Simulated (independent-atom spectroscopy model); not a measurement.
**X-ray reflectivity of Pd / NiO / MoS₂ / Zr / Al₂O₃**

Model calculation of the specular X-ray reflectivity by Parratt recursion with Névot-Croce roughness and Henke factors; no beam divergence or background; θ is the grazing angle of incidence, not 2θ. Photon energy 8047.8 eV; layers from the top.

| layer | density (g/cm³) | thickness (nm) | roughness of its top (nm) |
| --- | --- | --- | --- |
| Pd | 11.26 | 3.91 | 0.99 |
| NiO | 6.34 | 13.8 | 0.11 |
| MoS₂ | 4.65 | 5.33 | 0.37 |
| Zr | 6.11 | 2.39 | 0.19 |
| Al₂O₃ | 3.95 | substrate | 0.8 |

| θ (°) | log₁₀ R |
| --- | --- |
| 0.09 | -0.02 |
| 0.13 | -0.03 |
| 0.17 | -0.03 |
| 0.21 | -0.04 |
| 0.25 | -0.06 |
| 0.29 | -0.08 |
| 0.33 | -0.13 |
| 0.37 | -0.36 |
| 0.41 | -0.63 |
| 0.45 | -0.82 |
| 0.49 | -0.84 |
| 0.53 | -0.91 |
| 0.57 | -1.20 |
| 0.61 | -1.50 |
| 0.65 | -1.44 |
| 0.69 | -1.44 |
| 0.73 | -1.65 |
| 0.77 | -2.01 |
| 0.81 | -2.17 |
| 0.85 | -2.19 |
| 0.89 | -2.35 |
| 0.93 | -2.67 |
| 0.97 | -2.88 |
| 1.01 | -2.91 |
| 1.05 | -3.08 |
| 1.09 | -3.55 |
| 1.13 | -4.65 |
| 1.17 | -4.94 |
| 1.21 | -4.23 |
| 1.25 | -3.90 |
| 1.29 | -3.69 |
| 1.33 | -3.65 |
| 1.37 | -3.83 |
| 1.41 | -4.20 |
| 1.45 | -4.32 |
| 1.49 | -4.03 |
| 1.53 | -3.88 |
| 1.57 | -3.88 |
| 1.61 | -3.97 |
| 1.65 | -4.05 |
| 1.69 | -4.09 |
| 1.73 | -4.13 |
| 1.77 | -4.24 |
| 1.81 | -4.39 |
| 1.85 | -4.46 |
| 1.89 | -4.38 |
| 1.93 | -4.27 |
| 1.97 | -4.26 |
| 2.01 | -4.39 |
| 2.05 | -4.67 |
| 2.09 | -5.01 |
| 2.13 | -4.88 |
| 2.17 | -4.61 |
| 2.21 | -4.50 |
| 2.25 | -4.55 |
| 2.29 | -4.75 |
| 2.33 | -5.01 |
| 2.37 | -5.05 |
| 2.41 | -4.90 |
| 2.45 | -4.84 |

The reflectivity stays below one half from 0.37° on. Away from its ends the grid shows 6 minima deeper than 0.02 in log₁₀ R, and log₁₀ R is -4.8 at 2.45°.
